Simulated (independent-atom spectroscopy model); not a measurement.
## X-ray reflectivity of ZnSe / La / LiF / BN / SiO₂

Calculated: specular X-ray reflectivity by Parratt recursion with Névot-Croce roughness and Henke factors; no beam divergence or background; θ is the grazing angle of incidence, not 2θ. Photon energy 6930.3 eV; layers from the top.

| layer | density (g/cm³) | thickness (nm) | roughness of its top (nm) |
| --- | --- | --- | --- |
| ZnSe | 5.14 | 3.86 | 0.35 |
| La | 5.28 | 27.9 | 0.82 |
| LiF | 2.35 | 3.14 | 0.71 |
| BN | 1.94 | 2.09 | 0.16 |
| SiO₂ | 2.2 | substrate | 0.58 |

(θ (°), log₁₀ R): (0.080, -0.02), (0.110, -0.02), (0.140, -0.03), (0.170, -0.04), (0.200, -0.05), (0.230, -0.07), (0.260, -0.10), (0.290, -0.14), (0.320, -0.23), (0.350, -0.41), (0.380, -0.67), (0.410, -0.81), (0.440, -1.02), (0.470, -1.30), (0.500, -1.37), (0.530, -1.40), (0.560, -1.60), (0.590, -1.89), (0.620, -1.95), (0.650, -1.90), (0.680, -2.00), (0.710, -2.25), (0.740, -2.47), (0.770, -2.45), (0.800, -2.42), (0.830, -2.52), (0.860, -2.75), (0.890, -2.96), (0.920, -2.95), (0.950, -2.88), (0.980, -2.92), (1.010, -3.12), (1.040, -3.39), (1.070, -3.38), (1.100, -3.21), (1.130, -3.19), (1.160, -3.39), (1.190, -3.73), (1.220, -3.66), (1.250, -3.41), (1.280, -3.38), (1.310, -3.58), (1.340, -3.94), (1.370, -3.85), (1.400, -3.59), (1.430, -3.55), (1.460, -3.74), (1.490, -4.07), (1.520, -4.01), (1.550, -3.78), (1.580, -3.74), (1.610, -3.91), (1.640, -4.19), (1.670, -4.19), (1.700, -4.00), (1.730, -3.97), (1.760, -4.10), (1.790, -4.32), (1.820, -4.36), (1.850, -4.25)

The reflectivity stays below one half from 0.35° on. Away from its ends the grid shows 9 minima deeper than 0.02 in log₁₀ R, and log₁₀ R is -4.2 at 1.85°.
